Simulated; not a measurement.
With PBE+D3(BJ) (plane waves, PAW), LiTaS2 in the hexagonal phase (P6_3/mmc; S on 4f, Ta on 2b, Li on 2a) relaxes to a = 3.312 Å, c = 12.639 Å. S has 6 nearest neighbours from 2.48 Å (trigonal prismatic); Ta has 6 nearest neighbours from 2.48 Å (trigonal prismatic); Li has 6 nearest neighbours from 2.48 Å (octahedral). Its formation energy from the elements is -1.41 eV/atom, with no fitted shifts.

The Kohn–Sham gap is 0.75 eV (indirect). The valence maximum lies at Γ and the conduction minimum on the K–Γ line, 47 % of the way from K (6 equivalent valleys). Gap from PBE+D3(BJ) with spin–orbit coupling: 0.72 eV. Electrons at the band edge weigh 0.38, 0.45, 0.68 mₑ (principal values). The hole mass is 0.57, 0.57, 0.61 mₑ (principal values).

An equation-of-state fit gives a bulk modulus of 96.0 GPa. The relaxed-ion elastic constants in GPa are C11 = 224, C12 = 55.0, C13 = 46.4, C33 = 153, C44 = 64.2. The elastic constants imply a Debye temperature near 428 K. Perturbation theory gives ε∞ = 13.8 (xx = yy), 7.16 (zz). Letting the ions move raises it to ε0 = 15.4 (xx = yy), 11.2 (zz). Born charges are S -0.71, Ta +0.03, Li +1.39 e. Without the LO–TO term the highest mode at Γ lies at 486 cm⁻¹. Bader charges are S -1.19, Ta +1.51, Li +0.87 e.

A made-up cell: these elements were put on the sites of a structure type; the Crystallography Open Database copy checked does not list it. Whether it is the stable phase at ambient conditions was not checked. The PBE+D3(BJ) relaxation kept the symmetry of its start; of distortions, only those at the zone centre were tested. No spin polarisation was allowed. The references are the lowest solids computed at this level, not always the standard phases. Scalar-relativistic: spin–orbit coupling is off unless named, which matters more the heavier the elements.

Potentials: the later of the program's two PAW sets.
